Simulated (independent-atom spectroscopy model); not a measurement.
# Angle-resolved photoemission from 0.64 nm CuO on SiO₂

Model calculation of the angle-resolved photoelectron peak ratio of a uniform film on a substrate, with effective attenuation lengths from TPP-2M inelastic mean free paths (nominal band gaps) corrected for elastic scattering by the single-scattering albedo, Dirac-Hartree-Slater cross sections, magic-angle geometry in the dipole approximation. Angles are from the surface normal. Film CuO (6.06 g/cm³) on SiO₂ (2.2 g/cm³), photon energy 1486.7 eV, peaks Cu 2p3/2 (film) and Si 2s (substrate).

Attenuation lengths: 0.951 nm for the film peak in the film, 1.99 nm for the substrate peak in the film and 3.46 nm in the substrate.

The ratio is R = R∞·[1 − exp(−d/(L_f cos θ))]/exp(−d/(L_s cos θ)), with L_f and L_s the first two lengths and R∞ = 9.957 the ratio of the bulk signals, which holds the third.

```
emission angle (°)  film/substrate ratio
                 0                  6.72
                10                  6.83
                20                  7.17
                30                  7.79
                40                  8.85
                45                  9.63
                50                  10.7
                55                  12.0
```
